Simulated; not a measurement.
**Energy landscape near a K$_{3}$Pd structure**

The calculation used an electronic-structure code, DFT PBE, scalar-relativistic, plane waves, PAW.

Plane waves to 420 eV, a k mesh through Γ of 8×8×8 on the computed 4-atom cell and Gaussian smearing (0.10 eV); no spin polarisation.

Reference cell:

```
K Pd
1.0
     5.44501    0.00000    0.00000
     0.00000    5.44501    0.00000
     0.00000    0.00000    5.44501
K Pd
3 1
Direct
  0.50000 0.50000 0.00000
  0.50000 0.00000 0.50000
  0.00000 0.50000 0.50000
  0.00000 0.00000 0.00000
```

Each variant moves atoms of this cell by the vectors given, if any (Å), and then applies a symmetric strain (tensor components, Cartesian axes). The reference cell isn't relaxed at this level. Energies are per atom at zero smearing, counted from the lowest variant. Pressure is positive in compression.

1. strain (xx yy zz yz xz xy, %) -1.14 -1.14 -1.14 0.00 0.00 0.00
2. strain (xx yy zz yz xz xy, %) 3.43 3.43 3.43 0.00 0.00 0.00
3. strain (xx yy zz yz xz xy, %) 1.23 1.23 1.23 0.00 0.00 0.00
4. strain (xx yy zz yz xz xy, %) 5.05 4.45 5.35 0.15 -0.16 -0.13; moves: K1 (0.007, 0.029, -0.009); K2 (-0.015, -0.025, 0.011); K3 (-0.018, -0.009, -0.018); Pd4 (0.026, 0.005, 0.016)
5. strain (xx yy zz yz xz xy, %) -1.04 -1.04 -1.04 0.00 0.00 0.00

| variant | ΔE (meV/atom) | P (GPa) | largest force (eV/Å) | space group |
| --- | --- | --- | --- | --- |
| 1 | 0.2 | 0.31 | 0.00 | Pm-3m |
| 2 | 9.0 | -0.71 | 0.00 | Pm-3m |
| 3 | 0.2 | -0.29 | 0.00 | Pm-3m |
| 4 | 19.6 | -0.93 | 0.05 | P1 |
| 5 | 0.0 | 0.28 | 0.00 | Pm-3m |

Timing: 5 timed runs behind this (PBE single point; inputs of 4 atoms) needed 3.2 to 58 s of wall time each (median 4.2 s), on one thread (processor not recorded). The program was a development build.
